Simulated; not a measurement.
HfS$_{3}$:
Space group P2₁/m (No. 11); a = 5.142 Å, b = 3.609 Å, c = 9.224 Å, α = 90.00°, β = 97.45°, γ = 90.00°

```
atom  site  symmetry       x       y       z
----  ----  --------  ------  ------  ------
Hf      2e         m  0.7150  0.2500  0.3492
S       2e         m  0.1229  0.2500  0.8209
S       2e         m  0.2380  0.2500  0.4483
S       2e         m  0.4731  0.7500  0.1794
```

Relaxed with plane-wave PAW r²SCAN. Indices refer to the conventional cell of P2_1/m, a = 5.1420 Å, b = 3.6094 Å, c = 9.2243 Å, α = 90.00°, β = 97.45°, γ = 90.00°.

Problem. Simulate the powder diffraction pattern (Co Kα, λ = 1.79026 Å; lines above 1 %) up to 2θ = 90°.

Solution. Simulated powder pattern, Co Kα, λ = 1.79026 Å (kinematic, ideal powder, no thermal factors, no anomalous dispersion; the 30 strongest lines at most, above 1 %, up to 2θ = 90°):

```csv
2θ (°),d (Å),I/Imax (%),hkl
11.23,9.146,100,(001)
21.86,4.721,35,(-1 0 1)
22.58,4.573,10,(002)
24.45,4.227,41,(101)
28.41,3.647,24,(-1 0 2)
30.93,3.357,15,(011)
32.44,3.204,9.4,(102)
35.38,2.946,19,(110)
36.38,2.867,12,(-1 1 1)
36.83,2.833,67,(012)
41.11,2.549,11,(200)
41.23,2.542,11,(-2 0 1)
43.87,2.396,9.1,(112)
45.20,2.329,5.9,(013)
46.09,2.287,6.8,(004)
47.96,2.203,20,(-1 1 3)
50.92,2.082,7.1,(210)
51.02,2.079,8.9,(-2 1 1)
51.96,2.043,20,(113)
53.60,1.985,16,(211)
53.88,1.976,15,(-2 1 2)
55.21,1.932,7.3,(014)
57.01,1.876,11,(-1 1 4)
58.16,1.842,6.7,(203)
58.79,1.824,9.4,(-2 0 4)+(212)
59.47,1.805,11,(020)
59.74,1.797,6.6,(-1 0 5)
65.28,1.660,6.3,(121)
65.48,1.655,5.6,(105)
70.75,1.546,6.1,(-3 1 1)
```

The workflow started from a Materials Project entry (that database holds measured and hypothetical structures alike); the Crystallography Open Database copy checked does not list it. Whether it is the stable phase at ambient conditions was not checked. The r²SCAN relaxation kept the symmetry of its start; its stability against distortions is not shown here. The run is not spin-polarised. A crystal of weakly bound layers computed without a dispersion correction: the cell and the soft elastic constants depend strongly on that. Spin–orbit coupling is left out wherever it is not named.

Potentials: the earlier of the program's two PAW sets.
